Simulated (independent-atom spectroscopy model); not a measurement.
## X-ray reflectivity of Zr / Ti / Si

Simulated: specular X-ray reflectivity by Parratt recursion with Névot-Croce roughness and Henke factors; no beam divergence or background; θ is the grazing angle of incidence, not 2θ. Photon energy 8047.8 eV; layers from the top.

```
layer  density (g/cm³)  thickness (nm)  roughness of its top (nm)
   Zr             6.14            43.8                       0.42
   Ti             4.48             7.4                       0.12
   Si             2.33       substrate                       0.48
```

(θ (°), log₁₀ R): (0.070, -0.01), (0.090, -0.01), (0.110, -0.02), (0.130, -0.02), (0.150, -0.03), (0.170, -0.03), (0.190, -0.03), (0.210, -0.04), (0.230, -0.05), (0.250, -0.06), (0.270, -0.07), (0.290, -0.09), (0.310, -0.12), (0.330, -0.21), (0.350, -0.56), (0.370, -0.76), (0.390, -1.03), (0.410, -1.11), (0.430, -1.29), (0.450, -1.41), (0.470, -1.60), (0.490, -1.56), (0.510, -1.63), (0.530, -2.00), (0.550, -1.95), (0.570, -1.76), (0.590, -1.99), (0.610, -2.53), (0.630, -2.15), (0.650, -1.98), (0.670, -2.28), (0.690, -2.87), (0.710, -2.40), (0.730, -2.23), (0.750, -2.49), (0.770, -3.05), (0.790, -2.70), (0.810, -2.50), (0.830, -2.69), (0.850, -3.08), (0.870, -2.97), (0.890, -2.82), (0.910, -2.93), (0.930, -3.10), (0.950, -3.09), (0.970, -3.11), (0.990, -3.25), (1.010, -3.23), (1.030, -3.11), (1.050, -3.22), (1.070, -3.58), (1.090, -3.50), (1.110, -3.20), (1.130, -3.22), (1.150, -3.64), (1.170, -3.96), (1.190, -3.41), (1.210, -3.27), (1.230, -3.53), (1.250, -4.26)

The reflectivity stays below one half from 0.35° on. Away from its ends the grid shows 9 minima deeper than 0.02 in log₁₀ R, and log₁₀ R is -4.3 at 1.25°.
